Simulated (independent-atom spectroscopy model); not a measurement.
# Angle-resolved photoemission from 8.1 nm AlAs on GaN

Model calculation of the angle-resolved photoelectron peak ratio of a uniform film on a substrate, with effective attenuation lengths from TPP-2M inelastic mean free paths (nominal band gaps) corrected for elastic scattering by the single-scattering albedo, Dirac-Hartree-Slater cross sections, magic-angle geometry in the dipole approximation. Angles are from the surface normal. Film AlAs (3.6 g/cm³) on GaN (6.15 g/cm³), photon energy 1253.6 eV, peaks As 3p3/2 (film) and Ga 3p3/2 (substrate).

Attenuation lengths: 2.21 nm for the film peak in the film, 2.28 nm for the substrate peak in the film and 1.76 nm in the substrate.

The ratio is R = R∞·[1 − exp(−d/(L_f cos θ))]/exp(−d/(L_s cos θ)), with L_f and L_s the first two lengths and R∞ = 0.7571 the ratio of the bulk signals, which holds the third.

| emission angle (°) | film/substrate ratio |
| --- | --- |
| 0 | 25.7 |
| 10 | 27.1 |
| 20 | 32.4 |
| 30 | 45.0 |
| 40 | 77.2 |
| 45 | 114 |
| 50 | 189 |
